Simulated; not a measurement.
NbSiB:
Space group Cmcm (No. 63); a = 3.299 Å, b = 13.524 Å, c = 3.187 Å, α = β = γ = 90.00°

```csv
atom,site,symmetry,x,y,z
Si,4c,m2m,0.0000,0.7021,0.2500
B,4c,m2m,0.0000,0.5324,0.2500
Nb,4c,m2m,0.0000,0.0976,0.7500
```
(The calculation used a cell of 6 atoms; values per cell refer to that cell.)

Relaxed at zero pressure with plane-wave PAW PBE.

### Question
The volume is raised by 6 % and shape and atoms relax at that volume. What pressure results, and how do the axes share the change?

### Answer
-11.2 GPa; a 2.1 %, b 2.0 %, c 1.8 %; the energy rises by 26 meV/atom.

### Question
Give the new structure.

### Answer

Space group Cmcm (No. 63); a = 3.367 Å, b = 13.790 Å, c = 3.245 Å, α = β = γ = 90.00°

```json
[
 {"atom": "Si", "site": "4c", "symmetry": "m2m", "x": "0.0000", "y": "0.7008", "z": "0.2500"},
 {"atom": "B", "site": "4c", "symmetry": "m2m", "x": "0.0000", "y": "0.5314", "z": "0.2500"},
 {"atom": "Nb", "site": "4c", "symmetry": "m2m", "x": "0.0000", "y": "0.0973", "z": "0.7500"}
]
```

The phase is kept; no other phase was compared at this pressure.

The start of the workflow was typed in or built on a structure type; neither database checked (COD, Materials Project) lists it. Its standing as an ambient phase is unchecked. Symmetry was held in the PBE relaxation; its stability against distortions is not shown here. The run is not spin-polarised.

Potentials: the earlier of the program's two PAW sets.
